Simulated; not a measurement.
MoRu:
```xyz
2
Lattice="2.7454 0.0000 0.0000 0.0000 2.7454 0.0000 0.0000 0.0000 3.8066" Properties=species:S:1:pos:R:3 pbc="T T T"
Ru     0.0000     0.0000     0.0000
Mo     1.3727     1.3727     1.9033
```

Relaxed with PBEsol. Special points in fractions of this cell's reciprocal vectors: Γ (0.000, 0.000, 0.000); X (0.000, 0.500, 0.000); M (0.500, 0.500, 0.000); Z (0.000, 0.000, 0.500); R (0.000, 0.500, 0.500); A (0.500, 0.500, 0.500).

List the band energies nearest the Fermi level at these points for PBEsol with spin–orbit coupling (plane waves, PAW).

In eV from the Fermi level; about four levels below and three above (degenerate sets whole), none deeper than 8.9 eV; points with the same levels are listed once.

```
k                    below                above
-  -----------------------  -------------------
Γ  -1.85 -1.85 -1.45 -1.45  0.41 0.41 1.13 1.13
X  -1.08 -1.08 -0.22 -0.22  0.40 0.40 1.80 1.80
M  -5.27 -5.27 -5.24 -5.24  2.17 2.17 2.33 2.33
Z  -0.60 -0.60 -0.50 -0.50  0.16 0.16 0.75 0.75
R  -1.97 -1.97 -1.25 -1.25  1.23 1.23 1.57 1.57
A  -2.37 -2.37 -0.42 -0.42  1.51 1.51 2.19 2.19
```

Space group P4/mmm (L1₀ or tetragonal B2). The start of the workflow was typed in or built on a structure type; neither database checked (COD, Materials Project) lists it. Its standing as an ambient phase is unchecked. The PBEsol relaxation kept the symmetry of its start; of distortions, only those at the zone centre were tested. The run is not spin-polarised.

Potentials: the earlier of the program's two PAW sets. The files were generated under PBE; for other functionals the program regenerates the frozen cores, and for LDA and PBEsol the local potential too.
